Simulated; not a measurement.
Values for one crystal, relaxed and computed with r²SCAN (plane waves, PAW); other levels are named.

- Volume per atom: 11.74 Å³
- Band gap: 1.56 eV (direct)
- Hole effective mass, band 2 of 2 at the edge: 0.42 along x (mₑ)
- Hole effective mass with spin–orbit coupling: 0.73 along x (mₑ)
- Electron effective mass: 0.22 mₑ (isotropic)
- Pressure derivative B′: 4.4
- Gap with spin–orbit coupling: 1.54 eV

**Question.** Which compound is it?
A) Li2O, anti-fluorite
B) Zn3InGaO6, R3m (Pearson symbol hR11)
C) SiO2, P6_222 (Si on 3c, O on 6j)
D) SiO2, rutile

**Answer.** B, Zn3InGaO6, R3m (Pearson symbol hR11)

The workflow started from a Materials Project entry (that database holds measured and hypothetical structures alike); the Crystallography Open Database copy checked does not list it. Its standing as an ambient phase is unchecked. Symmetry was held in the r²SCAN relaxation; whether a distortion lowers the energy is not shown. Scalar-relativistic: spin–orbit coupling is off unless named, which matters more the heavier the elements.

Potentials: the later of the program's two PAW sets.
